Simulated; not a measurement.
A run. Input:

Input:
```yaml
crystal:
  lattice:
    - [3.9195866937, 0.0, 0.0]
    - [0.0, 3.9195866937, 0.0]
    - [0.0, 0.0, 3.9195866937]
  atoms:
    - { symbol: Ti, position: [0.5, 0.5, 0.5] }
    - { symbol: Pb, position: [0.0, 0.0, 0.0] }
    - { symbol: O, position: [0.5, 0.0, 0.5] }
    - { symbol: O, position: [0.0, 0.5, 0.5] }
    - { symbol: O, position: [0.5, 0.5, 0.0] }
kpoints:
  mp_grid: { grid: [6, 6, 6] }
  band_path:
    path:
      - [[0.0, 0.0, 0.0], [0.0, 0.5, 0.0], [0.5, 0.5, 0.0], [0.0, 0.0, 0.0], [0.5, 0.5, 0.5], [0.0, 0.5, 0.0]]  # Γ-X-M-Γ-R-X
      - [[0.5, 0.5, 0.5], [0.5, 0.5, 0.0]]  # R-M
      - [VBM, CBM]
    npoints: 12
basis: { xc_grid: 2 }
hamiltonian:
  xc: pbesol
  pseudopotentials: { paw: { folder: ./paw }, kind: paw_fr }
magnetization: { noncollinear: true, spin_orbit: true }
scf:
  n_extra_bands: 12
  convergence: { dr2_threshold: 0.0000000001 }
  occupations: { method: gaussian, width: 0.01 }
checkpoint: { write: soc.run }
output: { eigenvalues: true }
```

Output (shortened):

```
Pseudopotential: Ti, paw, valence charge 12
Pseudopotential: Pb, paw, valence charge 14
Pseudopotential: O, paw, valence charge 6
Functional definition: PBEsol
non-collinear run that drives no moment, with spin-orbit …
Crystal: 5 atoms, lattice volume = 60.217 Å³
Basis set: ecut = 420 eV, 1189 PW (Γ), exchange–correlation on 54×54×54 points (8 copies of the dense FFT grid, shifted against one another)
Bands: 56, of which v1, the nominal top of the filled ones, is band 44 counted from 1 (43 counted from 0)
Symmetry: 48 space group operations + 48 with time reversal
k-points: 20 of 216
Projection manifold: j_resolved (fully-relativistic pseudo-atomic orbitals)
SCF iter   1: F=—  HF=-15955.928270 eV  |F-HF|=—  |Δ(HF+E_count)|=         —  Δρ=4.86e-2  dr2=2.25e0  dr2_m=0.00e0 (ungated)  ethr=3.10e-3  |M|=0.00e0 ∫|m|=0.00e0 μB  |m|>n=0.0e0 m-floor=0.0e0 τ_xc=0.0e0  β_m=0.30  ⟨swp⟩=6.1  Hψ=2532  notcnv=0  defer=8
preconditioner: auto → Resta (q_TF=auto, 2.589 Å⁻¹)
spin=Noncollinear: Resta preconditioning applied to the charge; magnetization (m_x, m_y, m_z) channels mix plain (no charge-response kernel on spin).
SCF iter   2: F=—  HF=-15955.646142 eV  |F-HF|=—  |Δ(HF+E_count)|=   2.82e-1  Δρ=3.58e-2  dr2=1.16e0  dr2_m=0.00e0 (ungated)  ethr=3.10e-3  |M|=0.00e0 ∫|m|=0.00e0 μB  |m|>n=0.0e0 m-floor=0.0e0 τ_xc=0.0e0  β_m=0.65  ⟨swp⟩=2.0  Hψ=723  notcnv=0  defer=114
SCF iter   3: F=—  HF=-15955.362213 eV  |F-HF|=—  |Δ(HF+E_count)|=   2.84e-1  Δρ=1.25e-2  dr2=9.51e-2  dr2_m=0.00e0 (ungated)  ethr=2.64e-3  |M|=0.00e0 ∫|m|=0.00e0 μB  |m|>n=0.0e0 m-floor=0.0e0 τ_xc=0.0e0  β_m=0.67  ⟨swp⟩=3.1  Hψ=883  notcnv=0  defer=112
SCF iter   4: F=—  HF=-15955.349973 eV  |F-HF|=—  |Δ(HF+E_count)|=   1.22e-2  Δρ=7.96e-3  dr2=4.03e-2  dr2_m=0.00e0 (ungated)  ethr=2.16e-4  |M|=0.00e0 ∫|m|=0.00e0 μB  |m|>n=0.0e0 m-floor=0.0e0 τ_xc=0.0e0  β_m=0.57  ⟨swp⟩=3.5  Hψ=979  notcnv=0  defer=98
SCF iter   5: F=—  HF=-15955.342574 eV  |F-HF|=—  |Δ(HF+E_count)|=   7.40e-3  Δρ=1.53e-3  dr2=9.30e-4  dr2_m=0.00e0 (ungated)  ethr=9.17e-5  |M|=0.00e0 ∫|m|=0.00e0 μB  |m|>n=0.0e0 m-floor=0.0e0 τ_xc=0.0e0  β_m=0.79  ⟨swp⟩=2.4  Hψ=778  notcnv=0  defer=98
SCF iter   6: F=—  HF=-15955.343010 eV  |F-HF|=—  |Δ(HF+E_count)|=   4.36e-4  Δρ=3.79e-4  dr2=9.36e-5  dr2_m=0.00e0 (ungated)  ethr=2.11e-6  |M|=0.00e0 ∫|m|=0.00e0 μB  |m|>n=0.0e0 m-floor=0.0e0 τ_xc=0.0e0  β_m=0.84  ⟨swp⟩=3.0  Hψ=1024  notcnv=0  defer=98
SCF iter   7: F=—  HF=-15955.343009 eV  |F-HF|=—  |Δ(HF+E_count)|=   7.27e-7  Δρ=1.11e-4  dr2=7.48e-6  dr2_m=0.00e0 (ungated)  ethr=2.13e-7  |M|=0.00e0 ∫|m|=0.00e0 μB  |m|>n=0.0e0 m-floor=0.0e0 τ_xc=0.0e0  β_m=0.91  ⟨swp⟩=2.5  Hψ=836  notcnv=0  defer=98
SCF iter   8: F=—  HF=-15955.343008 eV  |F-HF|=—  |Δ(HF+E_count)|=   9.00e-7  Δρ=2.14e-5  dr2=3.10e-7  dr2_m=0.00e0 (ungated)  ethr=1.70e-8  |M|=0.00e0 ∫|m|=0.00e0 μB  |m|>n=0.0e0 m-floor=0.0e0 τ_xc=0.0e0  β_m=0.96  ⟨swp⟩=2.5  Hψ=834  notcnv=0  defer=98
SCF iter  11: F=-15955.343010 eV  HF=-15955.343010 eV  |F-HF|=1.46e-11  |Δ(HF+E_count)|=  2.91e-11  Δρ=1.65e-7  dr2=1.61e-11  dr2_m=0.00e0 (ungated)  ethr=1.00e-12  |M|=0.00e0 ∫|m|=0.00e0 μB  |m|>n=0.0e0 m-floor=0.0e0 τ_xc=0.0e0  ⟨swp⟩=10.8  Hψ=2275  notcnv=0
SCF 1 converged in 11 iterations: F = -15955.343010 eV  dr2 = 1.61e-11
NSCF: frozen V_eff on 20 k-points
NSCF: frozen V_eff on 20 k-points
NSCF: frozen V_eff on 20 k-points
NSCF: frozen V_eff on 8 k-points
NSCF: frozen V_eff on 8 k-points
NSCF: frozen V_eff on 8 k-points
NSCF: frozen V_eff on 8 k-points
NSCF: frozen V_eff on 8 k-points
NSCF: frozen V_eff on 87 k-points
SCF converged after 11 iterations
Magnetization: |M| = 0.0000 μB,  M = (+0.0000, +0.0000, +0.0000) μB
Absolute magnetization: 0.0000 μB (∫|m|)
  site 0: m = (+0.0000, +0.0000, +0.0000) μB, |m| = 0.0000 μB  (R = 0.81 Å)
  site 1: m = (+0.0000, +0.0000, +0.0000) μB, |m| = 0.0000 μB  (R = 1.14 Å)
  site 2: m = (+0.0000, +0.0000, +0.0000) μB, |m| = 0.0000 μB  (R = 0.81 Å)
  site 3: m = (+0.0000, +0.0000, +0.0000) μB, |m| = 0.0000 μB  (R = 0.81 Å)
  site 4: m = (+0.0000, +0.0000, +0.0000) μB, |m| = 0.0000 μB  (R = 0.81 Å)
Free energy (F): -15955.343010 eV
Harris-Foulkes:  -15955.343010 eV  (|F-HF|=1.46e-11)
Internal energy: -15955.343010 eV  (E = F + TS)
E sigma→0 (E₀):  -15955.343010 eV
Fermi energy:    11.819181 eV
--- Per-component energies (eV) ---
  E_band       = -144.858839
  E_kinetic    = 1076.500753
  E_local      = -2538.505597  (includes V_loc(G=0)·N_el)
  E_nonlocal   = 520.893081
  E_hartree    = 957.723937
  E_xc         = -535.605010
  E_vxc        = -560.189948  (∫ρ·V_xc dr)
  E_paw        = -11760.301519  (= ΣΔE_a)
  E_vpaw       = -559.007168  (= ΣTr[D̂ρ^β])
  E_aug_tail   = 0.002147  (compensation charges beyond the density's cutoff)
  E_ewald      = -3676.371021
  E_core_change = 0.320219  (= ΣΔE_core)
  E_smearing   =  0.000000  (= −TS)
  E_closure    = 0.000000  (closes the sum)
  Σ components = -15955.343010   (vs F -15955.343010, Δ=0.00e0)
  [band-id]    e_kinetic+e_local+e_nonlocal+2·e_hartree+e_vxc+e_vpaw+e_augmentation_tail = -144.858859   (vs E_band -144.858839, Δ=-1.98e-5)
--- Band table (eV; the first three rows and the last of 20) ---
  k-point 0: bands = ["-45.5643", "-45.5643", "-22.3797", "-22.3797", "-21.7234", "-21.7234", "-21.7234", "-21.7234", "-7.0631", "-7.0631", "-6.1843", "-6.1843", "-6.1843", "-6.1843", "-5.5422", "-5.5422", "-5.5422", "-5.5422", "-3.3314", "-3.3314", …
  k-point 1: bands = ["-45.5641", "-45.5641", "-22.3846", "-22.3846", "-21.7350", "-21.7350", "-21.7227", "-21.7227", "-6.9318", "-6.9318", "-6.1517", "-6.1517", "-6.1404", "-6.1404", "-5.5694", "-5.5694", "-5.5283", "-5.5283", "-3.3430", "-3.3430", …
  k-point 2: bands = ["-45.5636", "-45.5636", "-22.3949", "-22.3949", "-21.7574", "-21.7574", "-21.7213", "-21.7213", "-6.6536", "-6.6536", "-6.0925", "-6.0925", "-6.0326", "-6.0326", "-5.6431", "-5.6431", "-5.4972", "-5.4972", "-3.3923", "-3.3923", …
  k-point 19: bands = ["-45.5616", "-45.5616", "-22.4356", "-22.4356", "-21.7873", "-21.7873", "-21.7873", "-21.7873", "-6.2351", "-6.2351", "-6.2351", "-6.2351", "-5.6131", "-5.6131", "-5.0995", "-5.0995", "-5.0995", "-5.0995", "-3.1802", "-3.1802", …
```

Cost: very roughly 80 core-seconds on shared cores.

Space group Pm-3m (cubic perovskite). This is a known high-temperature phase of the composition, computed here at zero pressure and temperature. The PBEsol relaxation kept the symmetry of its start. At this level the phase is dynamically unstable (imaginary phonons). No spin polarisation was allowed.

Potentials: the earlier of the program's two PAW sets. The files were generated under PBE; for other functionals the program regenerates the frozen cores, and for LDA and PBEsol the local potential too.

The program is a plane-wave DFT code.
